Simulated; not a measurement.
## fluorite-structured RaCl₂

Method: PBE, scalar-relativistic; no spin polarisation; PAW, 600 eV, Γ-centred 8×8×8 mesh, 0.05 eV Gaussian smearing; PAW files: the program's generated set soft_2.

```
Ra Cl
1.0
     0.00000    3.78226    3.78226
     3.78226    0.00000    3.78226
     3.78226    3.78226    0.00000
Ra Cl
1 2
Direct
  0.00000 0.00000 0.00000
  0.25000 0.25000 0.25000
  0.75000 0.75000 0.75000
```

The start was a prototype's sites filled with these elements, not a measured cell.

The cell above was scaled in volume, its shape and atoms being fixed by the lattice's symmetry. Energies are counted from the cell above.

| V (Å³/atom) | ΔE (meV/atom) | P (GPa) | gap on the mesh (eV) |
| --- | --- | --- | --- |
| 34.09 | 10.3 | 1.8 | 5.33 |
| 34.63 | 5.3 | 1.2 | 5.27 |
| 35.35 | 1.3 | 0.6 | 5.20 |
| 36.07 | 0.0 | 0.0 | 5.12 |
| 36.79 | 1.1 | -0.5 | 5.05 |
| 37.51 | ? | ? | ? |
| 38.60 | 13.0 | -1.6 | 4.88 |
| 39.68 | 25.3 | -2.1 | 4.78 |

Fill in the withheld row.

ΔE (meV/atom): 4.5, P (GPa): -1.0, gap on the mesh (eV): 4.98.

What do the points give for the equilibrium volume, the bulk modulus and its pressure derivative (third-order Birch–Murnaghan)?

V0 = 36.08 Å³/atom, B0 = 27 GPa, B0′ = 4.7.

B0·V0 = 27.0 GPa × 36.08 Å³ = 6.09 eV/atom sets the scale: near the minimum ΔE ≈ ½ B0 V0 x², with x = V/V0 − 1, and a pressure of 0.27 GPa squeezes the volume by about 1 %. At the ends of the curve: x = −5.5 % predicts 9.3 meV/atom and the run gives 10.3; x = +10.0 % predicts 30.3 meV/atom and the run gives 25.3. The lopsidedness is anharmonic: atoms resist being pushed together more than being pulled apart.

Kohn–Sham gaps of semilocal functionals lie under measured ones, often by a third or more. Scalar-relativistic only: spin–orbit splittings of the heavy atoms' levels are missing.

Run times: 8 of the runs behind this (PBE single point; inputs of 3 atoms) took 12 to 61 s of wall time each (median 13 s), on 2 threads (processor not recorded). Launch command: `dft run input.yaml --threads 2 --pin off --max-ram 2662MiB --backend cpu --events-out ev --progress --plain --runs-dir out`. The program was a development build.
